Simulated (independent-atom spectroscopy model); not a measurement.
# ErB₂Ir₃: X-ray fluorescence

Material: ErB₂Ir₃, density 16.164 g/cm³ (from a cell in the Crystallography Open Database). Simulated primary fluorescence of a thick homogeneous sample (Sherman equation, xraylib cascade cross sections); no secondary enhancement or detector response. Only a fixed set of main lines is modelled (Kα, Kβ; from Sc Lℓ, Lη, Lα, Lβ1-4,6,15, Lγ1-3; from Gd Mα and Mβ, which are rough), and Siegbahn partners within 80 eV are merged at their weighted mean. Lines under 1 keV or 0.3 % are left out.

Input settings:

```yaml
task: "xrf"
elements: ["Er", "B", "Ir"]
counts: [1, 2, 3]
density: 16.164   # g/cm^3
photon_energy: 22.163   # keV
incidence_angle: 45   # deg
take_off_angle: 45   # deg
```

Conditions: 22.163 keV photons, incidence 45°, take-off 45° from the surface.

| energy (keV) | assignment | relative intensity | depth (μm) |
| --- | --- | --- | --- |
| 1.979 | Ir Mα1,2 | 1.9 | 0.27 |
| 2.052 | Ir Mβ | 0.77 | 0.25 |
| 6.944 | Er Lα1,2 | 8.8 | 1.5 |
| 7.745 | Er Lβ4 | 1.6 | 1.8 |
| 7.811 | Er Lβ1 | 7.1 | 1.9 |
| 7.939 | Er Lβ3 | 2.3 | 1.9 |
| 8.041 | Ir Lℓ | 4.5 | 2.0 |
| 8.189 | Er Lβ2,15 | 2.1 | 2.0 |
| 9.088 | Er Lγ1 | 1.4 | 2.1 |
| 9.167 | Ir Lα1,2 | 100.0 | 2.1 |
| 9.412 | Er Lγ2,3 | 1.0 | 2.0 |
| 9.650 | Ir Lη | 1.6 | 2.1 |
| 10.510 | Ir Lβ4 | 10.1 | 2.4 |
| 10.525 | Ir Lβ6 | 1.3 | 2.4 |
| 10.708 | Ir Lβ1 | 68.4 | 2.5 |
| 10.868 | Ir Lβ3 | 12.9 | 2.5 |
| 10.919 | Ir Lβ2,15 | 22.1 | 2.6 |
| 12.513 | Ir Lγ1 | 11.5 | 2.1 |
| 12.841 | Ir Lγ2 | 2.0 | 1.9 |
| 12.924 | Ir Lγ3 | 2.6 | 1.9 |

The depth is the 1/e sampling depth of each line in this geometry.

Problem. How do the shares of the listed intensity compare with the atomic fractions?

Solution. Ir: 90.8 % of the intensity, 50.0 % of the atoms; Er: 9.2 % of the intensity, 16.7 % of the atoms. Excitation, fluorescence yield and absorption in the matrix differ from line to line. No peak is listed for B (not excited, outside the range or under the cut).
